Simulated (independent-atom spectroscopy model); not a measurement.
TlSb₂O₆: ion backscattering

Material: TlSb₂O₆, density 6.316 g/cm³ (from a DFT-relaxed cell). Simulated ion backscattering from a thin film (Rutherford cross sections with L'Ecuyer screening, mean atomic weights, no energy loss or resonances); ideal resolution, and atoms about as light as the ion give no peak.

Input settings:

```yaml
task: "rbs"
elements: ["Tl", "Sb", "O"]
counts: [1, 2, 6]
density: 6.316   # g/cm^3
ion: "He"
ion_energy: 2.0   # MeV
scattering_angle: 150   # deg
```

Conditions: 2 MeV ⁴He ions, scattering angle 150°.

| energy (keV) | assignment | relative intensity | kinematic factor | cross section (b/sr) |
| --- | --- | --- | --- | --- |
| 770 | O | 5.3 | 0.3848 | 0.0850 |
| 1769 | Sb | 79.8 | 0.8845 | 3.83 |
| 1859 | Tl | 100.0 | 0.9295 | 9.59 |

Problem. How do the shares of the listed intensity compare with the atomic fractions?

Solution. Tl: 54.0 % of the intensity, 11.1 % of the atoms; Sb: 43.1 % of the intensity, 22.2 % of the atoms; O: 2.9 % of the intensity, 66.7 % of the atoms. The Rutherford cross section grows roughly as Z².
